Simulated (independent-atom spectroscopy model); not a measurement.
X-ray reflectivity of CaF₂ / In / Si

Simulated: specular X-ray reflectivity by Parratt recursion with Névot-Croce roughness and Henke factors; no beam divergence or background; θ is the grazing angle of incidence, not 2θ. Photon energy 17479.3 eV; layers from the top.

```
layer  density (g/cm³)  thickness (nm)  roughness of its top (nm)
 CaF₂             3.14            4.34                       0.29
   In             6.23             7.4                       0.88
   Si             2.33       substrate                       0.73
```

(θ (°), log₁₀ R): (0.090, -0.01), (0.130, -0.17), (0.170, -0.65), (0.210, -1.69), (0.250, -2.67), (0.290, -2.47), (0.330, -3.08), (0.370, -3.92), (0.410, -3.02), (0.450, -2.96), (0.490, -3.32), (0.530, -4.07), (0.570, -4.10), (0.610, -3.91), (0.650, -4.15), (0.690, -4.84), (0.730, -4.86), (0.770, -4.55), (0.810, -4.64), (0.850, -4.96), (0.890, -5.10), (0.930, -5.01), (0.970, -5.07), (1.010, -5.28), (1.050, -5.47), (1.090, -5.49), (1.130, -5.53), (1.170, -5.67), (1.210, -5.80), (1.250, -5.87), (1.290, -5.93), (1.330, -6.02), (1.370, -6.13), (1.410, -6.22), (1.450, -6.30), (1.490, -6.38), (1.530, -6.48), (1.570, -6.57), (1.610, -6.66), (1.650, -6.74), (1.690, -6.83), (1.730, -6.92), (1.770, -7.01), (1.810, -7.10), (1.850, -7.19), (1.890, -7.28), (1.930, -7.37), (1.970, -7.46), (2.010, -7.55), (2.050, -7.64)

The reflectivity stays below one half from 0.17° on. Away from its ends the grid shows 5 minima deeper than 0.02 in log₁₀ R, and log₁₀ R is -7.6 at 2.05°.
